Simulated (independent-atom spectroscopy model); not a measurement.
## Ba₃Pb₅: microprobe k-ratios

Material: Ba₃Pb₅, density 8.37 g/cm³ (from a cell in the Crystallography Open Database). Simulated microprobe data: single-scattering Monte Carlo (8000 tracks, Dirac elastic cross sections, Joy-Luo stopping), k-ratios against notional pure-element standards, absorption on the way out, no fluorescence or Coster-Kronig feeding. H to Be give no line.

Beam 10 keV at normal incidence, take-off angle 40°.

```
 line  mass share (%)  k-ratio  k / mass fraction  escaping fraction  mean depth (nm)
Ba Lα            28.5    0.289               1.02               0.92               87
Pb Mα            71.5    0.675               0.94               0.86              110
```

Run: 0.40 s of CPU time on 1 thread of Intel(R) Xeon(R) Processor @ 2.60GHz (shared host), peak memory 0.87 GiB. The time includes the standards where they had not yet been cached.
